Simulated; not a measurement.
MnS (nearly rock salt, R-3m), PBE in a plane-wave PAW code. The conduction-band minimum lies at L, with 3 equivalent valleys. Second derivatives d²E/dk² of the lowest band at one valley (eV·Å²), along Cartesian directions:

```json
[
 {"direction": "[100]", "d²E/dk²": "21.15"},
 {"direction": "[010]", "d²E/dk²": "2.642"},
 {"direction": "[001]", "d²E/dk²": "2.296"},
 {"direction": "[110]", "d²E/dk²": "11.91"},
 {"direction": "[101]", "d²E/dk²": "11.73"},
 {"direction": "[011]", "d²E/dk²": "2.874"}
]
```

### Question
Find the principal effective masses, the density-of-states mass and the conductivity mass.

### Answer
Off-diagonal terms follow from H_xy = H[110] − (H_xx + H_yy)/2, and m*/mₑ = 7.620 eV·Å² over each eigenvalue: 0.36, 2.6, 3.8. One valley's DOS mass (m₁m₂m₃)^(1/3) = 1.5, conductivity mass 3/(Σ 1/mᵢ) = 0.88 mₑ.

### Question
What effective density of states Nc follows at 300 K for parabolic valleys?

### Answer
Nc = 2.509e19 × 3 × (1.5)^(3/2) ≈ 1.4e20 cm⁻³.

### Question
With the computed static dielectric constant 46.7 (mean of the diagonal), estimate a hydrogenic donor's binding energy and radius.

### Answer
E = 13.606 eV × 0.88/46.7² ≈ 5.5 meV; a = 0.529 Å × ε/m* ≈ 28 Å. Semilocal masses tend to be too small where the gap is.

The cell lies within 0.08 Å of space group Fm-3m (rock salt), so the lower symmetry may be a remainder of the relaxation or due to the spin order. The PBE relaxation kept the symmetry of its start, as lowered by the spin order; of distortions, only those at the zone centre were tested. Spin order of the final state: antiferromagnetic, chosen from 5 collinear starts compared on coarse meshes (ties went to the first, and starts can fall back to one state), not a proven ground state. No Hubbard U is applied. Point labels and valley counts follow the cell and symmetry of the run, lower than the named group.

Potentials: the later of the program's two PAW sets.
